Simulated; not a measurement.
Be$_{2}$C (fluorite or antifluorite type, space group No. 225), a = 4.268 Å, b = 4.268 Å, c = 4.268 Å, α = 90.00°, β = 90.00°, γ = 90.00°; the cell used has 3 atoms.

Relaxed with LDA.

Problem. Decompose the optical modes at the zone centre into irreducible representations, and say which are infrared and Raman allowed.

Solution. Point group m-3m: Γ_opt = T1u + T2g. Infrared: T1u. Raman: T2g.

Problem. Assign frequencies (DFPT, LDA in a plane-wave PAW code; without the LO–TO term).

Solution. T1u 674, T2g 722 cm⁻¹.

Space group Fm-3m (fluorite or antifluorite type). The cell was relaxed with LDA under the symmetry of its start; phonons on a q-mesh show no instability.

Potentials: the later of the program's two PAW sets.
